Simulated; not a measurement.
## Settings compared: La₂HfI₆

The input file (plane waves):

```yaml
crystal:
  lattice:
    - [0.0, 5.719354, 5.719354]
    - [5.719354, 0.0, 5.719354]
    - [5.719354, 5.719354, 0.0]
  atoms:
    - { symbol: I, position: [0.7563, 0.2437, 0.2437] }
    - { symbol: I, position: [0.2437, 0.7563, 0.2437] }
    - { symbol: I, position: [0.2437, 0.7563, 0.7563] }
    - { symbol: I, position: [0.7563, 0.2437, 0.7563] }
    - { symbol: I, position: [0.2437, 0.2437, 0.7563] }
    - { symbol: I, position: [0.7563, 0.7563, 0.2437] }
    - { symbol: Hf, position: [0.0, 0.0, 0.0] }
    - { symbol: La, position: [0.25, 0.25, 0.25] }
    - { symbol: La, position: [0.75, 0.75, 0.75] }
  symmetry: { tolerance: 0.0003 }
kpoints:
  mp_grid: { grid: [3, 3, 3], shift: [0, 0, 0] }
magnetization:
  spin_polarized: false
scf:
  occupations: { method: fermi_dirac, width: 0.0186 }
hamiltonian:
  pseudopotentials: { kind: paw }
  xc: pbe
basis:
  ecutwfc: 420
output:
  forces: true
  stress: true
  eigenvalues: true
```

Run with:

```bash
dft run input.yaml --threads 1 --pin off --max-ram 2560MiB --backend cpu --events-out ev --progress --plain --runs-dir out
```

Origin of the cell: a known structure type with other elements, at an estimated volume, so it need not be a known compound.

Output of this run (shortened):

```
Pseudopotentials: kind: paw
Pseudopotential: I, paw, valence charge 17, recommended cutoff 420 eV (normal), I.paw
Pseudopotential: Hf, paw, valence charge 26, recommended cutoff 420 eV (normal), Hf.paw
Pseudopotential: La, paw, valence charge 11, recommended cutoff 420 eV (normal), La.paw
Functional definition: PBE
  exchange = pbe_x(kappa = kappa, mu = beta*pi^2/3)
  correlation = pbe_c(beta = beta)
Crystal: 9 atoms, lattice volume = 374.172 Å³
Basis set: ecut = 420 eV, 7391 PW (Γ), exchange–correlation on 120×120×120 points (8 copies of the dense FFT grid, shifted against one another)
Bands: 90, of which v1, the nominal top of the filled ones, is band 75 counted from 1 (74 counted from 0)
Symmetry: 48 space group operations
Space group: Fm-3m (ITA 225), of the structure as read, at distance tolerance 2.2e-3 Å
[… 7 lines left out …]
Initial density: superposition of atomic densities (neutral atoms: chi_scale 0, normalization atom), corrected by the library's trained network
Functional: x = pbe(κ = 0.804, μ = 0.219515), c = pbe(β = 0.066725)
SCF iter   1: F=—  HF=-73304.465682 eV  Δρ=5.84e-3  dr2=1.81e-1
SCF iter   2: F=—  HF=-73304.858052 eV  Δρ=5.57e-2  dr2=1.60e1  defer=11
SCF iter   3: F=—  HF=-73304.462635 eV  Δρ=4.20e-3  dr2=8.78e-2  defer=31
SCF iter   4: F=—  HF=-73304.458317 eV  Δρ=2.39e-3  dr2=2.87e-2  defer=31
SCF iter   5: F=—  HF=-73304.457019 eV  Δρ=1.32e-3  dr2=1.26e-2  defer=31
SCF iter   6: F=—  HF=-73304.456627 eV  Δρ=9.60e-4  dr2=4.18e-3  defer=31
SCF iter   7: F=—  HF=-73304.456372 eV  Δρ=1.71e-4  dr2=2.26e-4  defer=31
SCF iter   8: F=—  HF=-73304.456390 eV  Δρ=2.58e-4  dr2=3.37e-4  defer=31
SCF iter   9: F=—  HF=-73304.456375 eV  Δρ=1.87e-5  dr2=1.85e-6  defer=31
SCF iter  10: F=—  HF=-73304.456316 eV  Δρ=4.14e-5  dr2=8.99e-6  defer=31
SCF iter  11: F=-73304.456316 eV  HF=-73304.456316 eV  Δρ=1.72e-6  dr2=1.10e-8
SCF 1 converged in 11 iterations: F = -73304.456316 eV  dr2 = 1.10e-8
SCF converged after 11 iterations
Free energy (F): -73304.456316 eV
Harris-Foulkes:  -73304.456316 eV  (|F-HF|=5.15e-9)
Internal energy: -73304.443143 eV  (E = F + TS)
E sigma→0 (E₀):  -73304.449730 eV
Entropy (-TS):   -0.013173 eV (-1.464 meV/atom)
Fermi energy:    8.845936 eV
--- Per-component energies (eV) ---
  E_band       = -2660.949094
  E_kinetic    = 1924.283977
  E_local      = -23196.987825  (includes V_loc(G=0)·N_el)
  E_nonlocal   = -1584.151803
  E_hartree    = 11362.937719
  E_xc         = -1335.926882
  E_vxc        = -1318.540401  (∫ρ·V_xc dr)
  E_paw        = -46666.116911  (= ΣΔE_a)
  E_vpaw       = -1211.418730  (= ΣTr[D̂ρ^β])
  E_aug_tail   = 0.000000  (compensation charges beyond the density's cutoff)
  E_ewald      = -13808.481419
  E_smearing   = -0.013173  (= −TS)
  Σ components = -73304.456316   (vs F -73304.456316, Δ=0.00e0)
--- Forces (eV/Å), atoms counted from 1 ---
  atom   1  I      0.784069    -0.000000     0.000000
  atom   2  I      0.000000     0.784069     0.000000
  atom   3  I     -0.784069     0.000000     0.000000
  atom   4  I     -0.000000    -0.784069     0.000000
  atom   5  I      0.000000     0.000000     0.784069
  atom   6  I     -0.000000     0.000000    -0.784069
  atom   7  Hf     0.000000    -0.000000    -0.000000
  atom   8  La     0.000000     0.000000     0.000000
  atom   9  La    -0.000000    -0.000000     0.000000
  max |Σ_I F_I| component: 4.63e-17 eV/Å
--- Stress (GPa, compression-positive) ---
       -1.497281       0.000000       0.000000
       -0.000000      -1.497281      -0.000000
        0.000000       0.000000      -1.497281
  P = ⅓ Tr σ = -1.4973 GPa (-14.973 kbar)
```

The same input was run again with these changes:

1. `scf.mixing.algorithm` default → msr1; `scf.mixing.beta` default → 0.2; `scf.occupations.width` 0.0186 → default; `scf.occupations.method` fermi_dirac → tetrahedron_uncorrected
2. `scf.occupations.method` fermi_dirac → methfessel_paxton; `scf.occupations.width` 0.0186 → 0.001; `total_charge` default → 1
3. `scf.mixing.algorithm` default → msr1; `scf.mixing.beta` default → 0.1; `scf.mixing.ndim` default → 4; `hamiltonian.hubbard` default → { sites: [{ species: La, l: f, u_eff: 1.0 }], double_counting: fll }
4. `crystal.atoms[0].symbol` I → Ix; `scf.max_iter` default → 75

```tsv
run	end	SCF iterations	P (GPa)	max force component (eV/Å)	gap on mesh (eV)	moment (μB)	ΔE(σ→0) (meV/atom)
base	converged	11	-1.50	0.784	none	–	0
1	converged	12	-1.33	0.777	none	–	15.96
2	converged	27	–	0.867	–	–	–
3	converged	25	-1.53	0.780	none	–	–
4	input refused	0	–	–	–	–	–
```

Energies are compared only where functional, datasets, charge and starting cell are the same.

Caveats of the base run: no moments, though an odd count or open d shells may carry them; no spin-orbit coupling, though heavy elements are present; the k mesh is coarse if the cell is a metal.

Run 2: charged cell with a uniform background, whose pressure depends on convention.

The base run took 10 s on 1 thread of Intel(R) Xeon(R) Platinum 8488C (Sapphire Rapids), on a shared host, peak memory 0.88 GiB, from the program's own first density.
